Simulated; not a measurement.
## Property card for Si

Si:
```
Si
1.0
    3.83340     0.00000     0.00000
   -1.91670     3.31982     0.00000
    0.00000     0.00000    12.58933
Si
8
Direct
  0.66667   0.33333   0.65590
  0.66667   0.33333   0.84410
  0.00000   0.00000   0.90674
  0.00000   0.00000   0.09326
  0.33333   0.66667   0.15590
  0.33333   0.66667   0.34410
  0.00000   0.00000   0.40674
  0.00000   0.00000   0.59326
```

Space group P6_3/mmc (No. 194); conventional cell a = b = 3.8334 Å, c = 12.5893 Å, α = β = 90.00°, γ = 120.00°.

Method: PBEsol in a plane-wave PAW code. The cell and atoms are relaxed at this level. Other levels are named where they apply.

Cell and energy:

* **Volume per atom**: 20.03 Å³
* **Density**: 2.33 g/cm³

Electronic structure:

* **Band gap**: 0.44 eV (indirect)
* **Valence-band maximum**: at Γ
* **Conduction-band minimum**: on the Γ–M line, 92 % of the way from Γ (6 equivalent valleys)
* **Smallest direct gap on the standard path**: 1.21 eV
* **Electron effective mass**: 0.12, 1.3, 1.6 mₑ (principal values)
* **Hole effective mass, band 1 of 2 at the edge**: 0.81 along x, 0.62 along z (mₑ)
* **Hole effective mass, band 2 of 2 at the edge**: 0.13 along x, 0.62 along z (mₑ)
* **HSE06 gap on the PBEsol cell**: 1.12 eV

Mechanics:

- Bulk modulus (Birch–Murnaghan fit) = 93.6 GPa
- Pressure derivative B′ = 4.2
- Elastic constants (relaxed ions, GPa) = C11 = 183, C12 = 55.6, C13 = 41.6, C33 = 201, C44 = 50.6
- Mechanical stability = stable (all eigenvalues of C positive)
- Hill bulk and shear moduli = 93.9 and 60.7 GPa
- Young's modulus = 150 GPa
- Poisson's ratio = 0.23
- Debye temperature from the elastic constants = 620 K

Dielectric response:

- Electronic dielectric constant ε∞ (DFPT): 13.3 (xx = yy), 14.1 (zz)

The start of the workflow was typed in or built on a structure type; the Crystallography Open Database copy checked does not list it. It is not the phase usual at ambient conditions (space group No. 227). The PBEsol relaxation kept the symmetry of its start; whether a distortion lowers the energy is not shown.

Potentials: the later of the program's two PAW sets.
